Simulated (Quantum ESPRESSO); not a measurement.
```xyz
4
Lattice="3.9387 0.0000 0.0000 0.0000 3.9387 0.0000 0.0000 0.0000 5.4234" Properties=species:S:1:pos:R:3 pbc="T T T"
Mg     1.9694     1.9694     2.7117
Zn     0.0000     0.0000     0.0000
S      0.0000     1.9694     1.2880
S      1.9694     0.0000     4.1353
```
The cell was made here from a computed Materials Project entry: strained by -2 % along the unique axis and by +1 % across it, atoms relaxed (PBE without dispersion, pw.x of a modified build of Quantum ESPRESSO, symmetry kept). The parent is MgZnS2 in P-4m2; whether this form has been observed was not checked. Stability against distortions was not tested.

A lattice sum over point charges, one formal value an element (Mg +2, Zn +2, S -2), with no Sternheimer factor, costs far less than a self-consistent run. Taken along the main axis of each site's self-consistent tensor, it gives:

```tsv
site	V along that axis, point charges (a.u.)
Zn (atom 2)	0.010
```

How do the values of PBE PAW (JTH datasets; density from pw.x of Quantum ESPRESSO, gradients reconstructed from it by a script) compare?


```json
[
 {"site": "Zn", "Vzz, PAW (a.u.)": "0.133", "PAW over point charges": "14"}
]
```
  Cores are frozen. Against all-electron runs on small test molecules, this scheme's |Vzz| missed by +4 % on Zn, −3 % on S.
